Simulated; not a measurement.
The relaxed structure here is a generated cell of Ta: the first start was made by placing the elements on the sites of a structure type, and the end was not matched to a known phase here, so it may be hypothetical. Known forms of Ta include space group No. 229.

A relaxed structure of Ta. Space group Cmcm (No. 63), AFLOW prototype A_oC4_63_c (A20). All values below come from PBEsol (plane waves to 420 eV, PAW, scalar-relativistic).

```cif
data_Ta2
_chemical_formula_sum 'Ta2'
_space_group_name_H-M_alt 'P 1'
_space_group_IT_number 1
_cell_length_a 3.03437
_cell_length_b 3.03437
_cell_length_c 4.91739
_cell_angle_alpha 90.000
_cell_angle_beta 90.000
_cell_angle_gamma 127.165
loop_
_space_group_symop_operation_xyz
  'x, y, z'
loop_
_atom_site_label
_atom_site_type_symbol
_atom_site_fract_x
_atom_site_fract_y
_atom_site_fract_z
_atom_site_occupancy
Ta1 Ta 0.86633 0.13367 0.25000 1
Ta2 Ta 0.13367 0.86633 0.75000 1
```

| Property | Result |
|---|---|
| Volume per atom | 18.04 Å³ |
| Band gap | no gap (metallic) |
| Density of states at the Fermi level | about 1.2 states/eV/atom (0.05 eV Fermi–Dirac broadening, 19×19×10 k-mesh) |
| Shortest distances | Ta–Ta 2.70 Å |
| k-mesh | 19×19×10 |

Band energies at high-symmetry points (eV from the Fermi level; labels of this space group; no spin-orbit coupling), from −5 eV up to 1.8 eV:

```
point                                 energies
-----  ---------------------------------------
Γ             -4.77 -0.99 -0.81 0.58 1.01 1.25
Y          -3.96 -3.67 -2.43 -1.55 -1.47 -0.27
C0     -3.20 -2.65 -2.26 -1.05 -1.01 0.69 1.69
Σ0     -3.20 -2.65 -2.26 -1.05 -1.01 0.69 1.69
Z                      -0.92 -0.92 -0.54 -0.54
A0         -2.80 -2.80 -1.76 -1.76 -0.73 -0.73
E0         -2.80 -2.80 -1.76 -1.76 -0.73 -0.73
T            -4.71 -4.71 -2.33 -2.33 1.02 1.02
```

No spin polarisation in the result.

The run could not lower the symmetry of its start; a shaken copy of this end point relaxes with PBEsol to Im-3m (No. 229), 0.22 eV/atom lower.
